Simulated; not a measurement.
EuSe (rock salt, space group No. 225) at seven volumes, PBEsol in a plane-wave PAW code, scaled uniformly. One row is withheld.

```csv
V (Å³/atom),P (GPa)
24.251,5.81
25.051,3.53
25.850,?
26.650,0.01
27.449,-1.40
28.249,-2.57
29.048,-3.58
```

Fit the shown pressures and predict the withheld one.

P = (3/2)B₀(x^(7/2) − x^(5/2))[1 + (3/4)(B′ − 4)(x − 1)] with x = (V₀/V)^(2/3). Least squares on the six rows gives V₀ = 26.647 Å³/atom, B₀ = 50.1 GPa, B′ = 4.38. At V = 25.850, x = 1.0205 and P = 1.63 GPa. The run itself gave 1.64 GPa.

Space group Fm-3m (rock salt). The workflow started from an entry of the Crystallography Open Database (COD). Its standing as an ambient phase is unchecked. The cell was relaxed with PBEsol under the symmetry of its start; its stability against distortions is not shown here. The final state is ferromagnetic, chosen from 3 collinear starts compared on coarse meshes (ties went to the first, and starts can fall back to one state), not a proven ground state. The 4f shell is in the valence, and the state reached may lie above the lowest one. No Hubbard U is applied. Scalar-relativistic: spin–orbit coupling is off unless named, which matters more the heavier the elements.

Potentials: the later of the program's two PAW sets.
